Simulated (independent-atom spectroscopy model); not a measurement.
## Photoelectron survey of SrNi₂As₂

Material: SrNi₂As₂, density 6.462 g/cm³ (from a DFT-relaxed cell). Simulated without chemical shifts from Dirac-Slater cross sections, dipole angular factors and TPP-2M paths; analyser transmission is flat. The TPP-2M gap parameter is set to 0, which shortens the paths if the solid is an insulator. Listed are full shells bound by more than 14 eV, with kinetic energy above 150 eV and area above 1 % of the strongest (a doublet is listed only if both partners pass the cuts on binding and kinetic energy, and then whole if its stronger partner passes 1 %); Auger lines and the 2s levels of N, O and F are left out, and shallow levels are bands in real solids.

Conditions: photon energy 1486.7 eV, 54.7° between source and analyser.

```
binding energy (eV)  assignment  relative intensity
               20.1    Sr 4p3/2                 3.4
               21.6    Sr 4p1/2                 1.7
               38.9       Sr 4s                 1.9
               41.7       As 3d                23.6
               66.2    Ni 3p3/2                18.7
               68.0    Ni 3p1/2                 9.7
              110.8       Ni 3s                11.2
              134.2    Sr 3d5/2                18.4
              136.0    Sr 3d3/2                12.7
              141.2    As 3p3/2                33.2
              146.2    As 3p1/2                17.2
              204.7       As 3s                15.9
              270.0    Sr 3p3/2                25.1
              280.3    Sr 3p1/2                12.9
              358.7       Sr 3s                10.2
              852.7    Ni 2p3/2               100.0
              870.0    Ni 2p1/2                50.7
             1008.6       Ni 2s                30.3
```
